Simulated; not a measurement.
**Zr in Fd-3m**

Space group Fd-3m, origin choice 1 (No. 227); a = 6.276 Å, b = 6.276 Å, c = 6.276 Å, α = 90.00°, β = 90.00°, γ = 90.00°

```csv
atom,site,symmetry,x,y,z
Zr,8a,-43m,0.0000,0.0000,0.0000
```

### Question
Decompose the zone-centre vibrations into irreducible representations and say which are IR or Raman active.

### Answer
Point group m-3m, 2 atoms in the primitive cell, 6 modes. Γ = T2g + T1u. Acoustic: T1u. IR active: none. Raman active: T2g. Silent: none. (Labels as in phonopy's character tables, standard setting.)

### Question
State what symmetry allows for the dielectric, piezoelectric and elastic tensors.

### Answer
* **Point group**: m-3m
* **Centre of inversion**: yes
* **Chiral (Sohncke) group**: no
* **Spontaneous polarisation**: forbidden
* **Dielectric tensor**: 1 independent; non-zero ε11, ε22, ε33
* **Piezoelectric tensor**: all zero
* **Elastic tensor**: 3 independent; non-zero C11, C12, C13, C22, C23, C33, C44, C55, C66

(Cartesian frame: a along x, b in the xy plane; Voigt indices.)

Relaxed structure: PBE, not spin-polarised, no dispersion term. These elements were put into this structure type; it need not be a real phase. By spglib and pymatgen, symprec 0.01 Å.
